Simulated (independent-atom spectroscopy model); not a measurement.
# X-ray reflectivity of TiN / Cr / TaN / GaN

Simulated: specular X-ray reflectivity by Parratt recursion with Névot-Croce roughness and Henke factors; no beam divergence or background; θ is the grazing angle of incidence, not 2θ. Photon energy 8047.8 eV; layers from the top.

```csv
layer,density (g/cm³),thickness (nm),roughness of its top (nm)
TiN,4.65,7.69,0.11
Cr,6.33,40.7,0.33
TaN,13.63,7.16,0.59
GaN,6.15,substrate,0.45
```

(θ (°), log₁₀ R): (0.070, -0.01), (0.090, -0.02), (0.110, -0.02), (0.130, -0.03), (0.150, -0.03), (0.170, -0.04), (0.190, -0.04), (0.210, -0.05), (0.230, -0.06), (0.250, -0.07), (0.270, -0.09), (0.290, -0.12), (0.310, -0.16), (0.330, -0.26), (0.350, -0.55), (0.370, -0.98), (0.390, -1.73), (0.410, -1.44), (0.430, -2.09), (0.450, -1.31), (0.470, -2.25), (0.490, -1.41), (0.510, -1.30), (0.530, -2.47), (0.550, -1.58), (0.570, -1.35), (0.590, -1.98), (0.610, -2.39), (0.630, -1.62), (0.650, -1.78), (0.670, -2.87), (0.690, -2.30), (0.710, -2.04), (0.730, -2.37), (0.750, -2.75), (0.770, -2.63), (0.790, -2.82), (0.810, -2.81), (0.830, -2.65), (0.850, -3.04), (0.870, -4.11), (0.890, -2.78), (0.910, -2.69), (0.930, -3.37), (0.950, -3.27), (0.970, -2.65), (0.990, -2.74), (1.010, -3.73), (1.030, -3.11), (1.050, -2.64)

The reflectivity stays below one half from 0.35° on. Away from its ends the grid shows 11 minima deeper than 0.02 in log₁₀ R, and log₁₀ R is -2.6 at 1.05°. Above the critical angle this step would barely resolve the fastest fringes.
